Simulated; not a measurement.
A run. Input:

Input:
```yaml
crystal:
  lattice:
    - [0.0, 2.3660654124, 2.3660654124]
    - [2.3660654124, 0.0, 2.3660654124]
    - [2.3660654124, 2.3660654124, 0.0]
  atoms:
    - { symbol: Co, position: [0.0, 0.0, 0.0] }
    - { symbol: Al, position: [0.5, 0.5, 0.5] }
kpoints:
  mp_grid: { grid: [15, 15, 15] }
  band_path:
    path:
      - [[0.0, 0.0, 0.0], [0.5, 0.0, 0.5], [0.625, 0.25, 0.625]]  # Γ-X-U
      - [[0.375, 0.375, 0.75], [0.0, 0.0, 0.0], [0.5, 0.5, 0.5], [0.5, 0.25, 0.75], [0.5, 0.0, 0.5]]  # K-Γ-L-W-X
    npoints: 18
basis: { xc_grid: 2 }
hamiltonian:
  xc: pbesol
  pseudopotentials: { kind: paw }
scf:
  n_extra_bands: 8
  convergence: { dr2_threshold: 0.0000000001 }
  occupations: { method: gaussian, width: 0.1 }
checkpoint: { write: metal.run }
output:
  forces: true
  stress: true
  eigenvalues: true
  cutoff_correction: 700 eV
  dos:
    e_range: [-15.0, 12.0]
    de: 0.05
    nscf_kmesh: { grid: [23, 23, 23] }
    projected: { site_lists: { cell: [Al, Co] } }
```

Output (shortened):

```
Pseudopotential: Co, paw, valence charge 17
Pseudopotential: Al, paw, valence charge 3
Functional definition: PBEsol
Crystal: 2 atoms, lattice volume = 26.492 Å³
Basis set: ecut = 420 eV, 531 PW (Γ), exchange–correlation on 48×48×48 points (8 copies of the dense FFT grid, shifted against one another)
Bands: 18, of which v1, the nominal top of the filled ones, is band 10 counted from 1 (9 counted from 0)
Symmetry: 48 space group operations
Space group: Fm-3m (ITA 225), of the structure as read, at distance tolerance 3.0e-5 Å
k-points: 120 of 3375
SCF iter   1: F=—  HF=-5617.009550 eV  |F-HF|=—  |Δ(HF+E_count)|=         —  Δρ=1.36e-2  dr2=2.69e-2  ethr=1.77e-3  ⟨swp⟩=4.8  Hψ=9879  notcnv=0  defer=53
preconditioner: auto → none
SCF iter   2: F=—  HF=-5617.007020 eV  |F-HF|=—  |Δ(HF+E_count)|=   2.53e-3  Δρ=6.16e-3  dr2=6.03e-3  ethr=1.35e-4  ⟨swp⟩=1.1  Hψ=3128  notcnv=0  defer=60
SCF iter   3: F=—  HF=-5617.006425 eV  |F-HF|=—  |Δ(HF+E_count)|=   5.95e-4  Δρ=7.34e-4  dr2=1.00e-4  ethr=3.01e-5  ⟨swp⟩=1.0  Hψ=1903  notcnv=0  defer=60
SCF iter   4: F=—  HF=-5617.006420 eV  |F-HF|=—  |Δ(HF+E_count)|=   4.49e-6  Δρ=6.93e-5  dr2=3.60e-7  ethr=5.02e-7  ⟨swp⟩=1.2  Hψ=1938  notcnv=0  defer=60
SCF iter   5: F=—  HF=-5617.006429 eV  |F-HF|=—  |Δ(HF+E_count)|=   8.69e-6  Δρ=1.02e-5  dr2=1.24e-8  ethr=1.80e-9  ⟨swp⟩=2.2  Hψ=2857  notcnv=0  defer=60
SCF iter   6: F=-5617.006429 eV  HF=-5617.006429 eV  |F-HF|=9.09e-13  |Δ(HF+E_count)|=   1.93e-9  Δρ=3.39e-7  dr2=6.46e-12  ethr=1.00e-12  ⟨swp⟩=7.2  Hψ=10096  notcnv=0
SCF 1 converged in 6 iterations: F = -5617.006429 eV  dr2 = 6.46e-12
NSCF: frozen V_eff on 110 k-points
NSCF: frozen V_eff on 364 k-points
SCF converged after 6 iterations
Free energy (F): -5617.006429 eV
Harris-Foulkes:  -5617.006429 eV  (|F-HF|=9.09e-13)
Internal energy: -5616.999718 eV  (E = F + TS)
E sigma→0 (E₀):  -5617.003073 eV
Entropy (-TS):   -0.006711 eV (-3.356 meV/atom)
Estimated correction to a cutoff of 700 eV: -0.003565 eV
Fermi energy:    11.993252 eV
--- Per-component energies (eV) ---
  E_band       = -321.465888
  E_kinetic    = 482.523819
  E_local      = -3829.685380  (includes V_loc(G=0)·N_el)
  E_nonlocal   = 476.018609
  E_hartree    = 1643.976023
  E_xc         = -196.940683
  E_vxc        = -233.332975  (∫ρ·V_xc dr)
  E_paw        = -1945.207947  (= ΣΔE_a)
  E_vpaw       = -504.941956  (= ΣTr[D̂ρ^β])
  E_aug_tail   = 0.000067  (compensation charges beyond the density's cutoff)
  E_ewald      = -2247.891785
  E_core_change = 0.207558  (= ΣΔE_core)
  E_smearing   = -0.006711  (= −TS)
  E_closure    =  0.000000  (closes the sum)
  Σ components = -5617.006429   (vs F -5617.006429, Δ=0.00e0)
  [band-id]    e_kinetic+e_local+e_nonlocal+2·e_hartree+e_vxc+e_vpaw+e_augmentation_tail = -321.465770   (vs E_band -321.465888, Δ=1.18e-4)
--- Forces (eV/Å), atoms counted from 1 ---
  atom   1  Co     0.00000000     0.00000000     0.00000000
  atom   2  Al     0.00000000     0.00000000     0.00000000
  max |Σ_I F_I| component: 0.0 eV/Å
--- Stress (GPa, compression-positive) ---
        0.000148       0.000000       0.000000
        0.000000       0.000148       0.000000
        0.000000       0.000000       0.000148
  P = ⅓ Tr σ = 0.0001 GPa (0.001 kbar)
--- Band table (eV; the first three rows and the last of 120) ---
  k-point 0: bands = ["-81.8660", "-45.3539", "-45.3539", "-45.3539", "2.0093", "10.4908", "10.4908", "10.4908", "10.6512", "10.6512", "19.5031", "19.5031", "19.5031", "23.3420", "23.3420", "23.3420", "23.8303", "27.9844"]
  k-point 1: bands = ["-81.8660", "-45.3544", "-45.3540", "-45.3540", "2.1010", "10.4457", "10.5069", "10.5069", "10.6388", "10.6388", "18.8739", "19.4811", "19.4811", "22.7068", "23.4779", "23.4779", "24.9998", "26.7627"]
  k-point 2: bands = ["-81.8659", "-45.3558", "-45.3542", "-45.3542", "2.3745", "10.3086", "10.4827", "10.4827", "10.6775", "10.6775", "17.4691", "19.4275", "19.4275", "22.3115", "23.7722", "23.7722", "25.5872", "25.5872"]
  k-point 119: bands = ["-81.8650", "-45.3620", "-45.3615", "-45.3588", "7.7320", "8.8861", "8.9113", "10.0284", "11.6148", "12.0327", "12.4632", "12.7315", "13.9828", "22.8537", "24.2933", "24.3651", "25.0290", "31.1562"]
```

Cost: around 14 core-seconds (rough) on shared cores.

The start of the workflow was typed in or built on a structure type; neither database checked (COD, Materials Project) lists it. Its standing as an ambient phase is unchecked. The PBEsol relaxation kept the symmetry of its start. At this level the phase is mechanically unstable. The run is not spin-polarised. Its formation energy is positive at this level.

Potentials: the later of the program's two PAW sets.

The program is a plane-wave DFT code.
